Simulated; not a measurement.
CoNiN₂ in space group R-3m (No. 166; Co on 3b, Ni on 3a, N on 6c), plane-wave PAW PBEsol, all energies at zero smearing, with the estimated change up to a 700 eV cutoff added, with one set of potentials and settings (totals compare only within such a set). Cell of 4 atoms (1 Co, 1 Ni, 2 N): -11653.607 eV.

```csv
element,reference phase,E (eV/atom)
Co,"P6_3/mmc, 2 atoms in the cell, spin-polarised",-5093.0002
Ni,"Fm-3m, 1 atoms in the cell, spin-polarised",-5804.9838
N,"Pa-3, 8 atoms in the cell",-378.4910
```

Formation energy per atom, worked out: (-11653.607 − 1×(-5093.0002) − 1×(-5804.9838) − 2×(-378.4910))/4 = 0.340 eV/atom (33 kJ per mol of atoms), at 0 K, without zero-point energy or fitted corrections.

The start of the workflow was typed in or built on a structure type; neither database checked (COD, Materials Project) lists it. Its standing as an ambient phase is unchecked. Symmetry was held in the PBEsol relaxation; whether a distortion lowers the energy is not shown. The workflow began spin-polarised and lost its moments. Its formation energy is positive at this level, so the cell may be metastable or incomplete. The references are the lowest solids computed at this level, not always the standard phases (solids in place of the gases).

Potentials: the earlier of the program's two PAW sets. The files were generated under PBE; for other functionals the program regenerates the frozen cores, and for LDA and PBEsol the local potential too.
